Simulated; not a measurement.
Monolayer Ti₂CClF (Janus MXene-type, P3m1 in the vacuum cell, 5 atoms) under equal strain ε along x and y, atoms relaxed, the unnamed program at the PBE level (PAW). Strained cells keep size and symmetry, so buckling is not allowed; words on stability below refer to the unstrained layer.

| ε (%) | tension xx (N/m) |
|---|---|
| -4 | -10.55 |
| -2 | ? |
| 0 | 0.00 |
| 2 | 4.45 |
| 4 | 8.23 |

Problem. Fit the shown tensions and predict the withheld one.

Solution. A parabola gives σ = 0.02 + 234.9ε + (-735)ε² N/m, whose slope estimates C11 + C12. At ε = -0.02 that is -4.97 N/m. The run itself gave -5.15 N/m.

The layer was typed in or built on a layer type; whether it exists free-standing was not checked. The cell was relaxed with PBE under the symmetry of its start; whether a distortion lowers the energy is not shown. The run is not spin-polarised.

Potentials: the later of the program's two PAW sets.
